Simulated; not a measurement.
Input:

BW:
```yaml
crystal:
  lattice:
    - [0.00000, 2.23492, 2.23492]
    - [2.23492, 0.00000, 2.23492]
    - [2.23492, 2.23492, 0.00000]
  atoms:
    - { symbol: B, position: [0.00000, 0.00000, 0.00000] }
    - { symbol: W, position: [0.50000, 0.50000, 0.50000] }
```

This is the PBE-relaxed structure.

Problem. All from PBE in a plane-wave PAW code, unless another level is named. Give the electronic character.

Solution. metallic (no gap).

Problem. Give the density of states at the Fermi level.

Solution. 0.52 states/eV per atom (mean over ±0.08 eV).

Problem. Give the gap with spin–orbit coupling.

Solution. none (metallic).

Space group Fm-3m (rock salt). The start of the workflow was typed in or built on a structure type; neither database checked (COD, Materials Project) lists it. COD files the formula under space group No. 141. Whether it is the stable phase at ambient conditions was not checked. The PBE relaxation kept the symmetry of its start; its stability against distortions is not shown here. The run is not spin-polarised. The volume moved by -18 % from the start of the relaxation. Spin–orbit coupling is left out wherever it is not named.

Potentials: the earlier of the program's two PAW sets.
